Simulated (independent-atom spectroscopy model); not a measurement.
**Angle-resolved photoemission from 0.43 nm Al on SrTiO₃**

Model calculation of the angle-resolved photoelectron peak ratio of a uniform film on a substrate, with effective attenuation lengths from TPP-2M inelastic mean free paths (nominal band gaps) corrected for elastic scattering by the single-scattering albedo, Dirac-Hartree-Slater cross sections, magic-angle geometry in the dipole approximation. Angles are from the surface normal. Film Al (2.47 g/cm³) on SrTiO₃ (5.12 g/cm³), photon energy 9251.7 eV, peaks Al 1s (film) and Ti 1s (substrate).

Attenuation lengths: 12.7 nm for the film peak in the film, 7.63 nm for the substrate peak in the film and 5.83 nm in the substrate.

The ratio is R = R∞·[1 − exp(−d/(L_f cos θ))]/exp(−d/(L_s cos θ)), with L_f and L_s the first two lengths and R∞ = 0.9878 the ratio of the bulk signals, which holds the third.

```
emission angle (°)  film/substrate ratio
                 0                0.0348
                10                0.0354
                20                0.0371
                30                0.0404
                40                0.0460
                45                0.0500
                50                0.0554
                55                0.0625
```
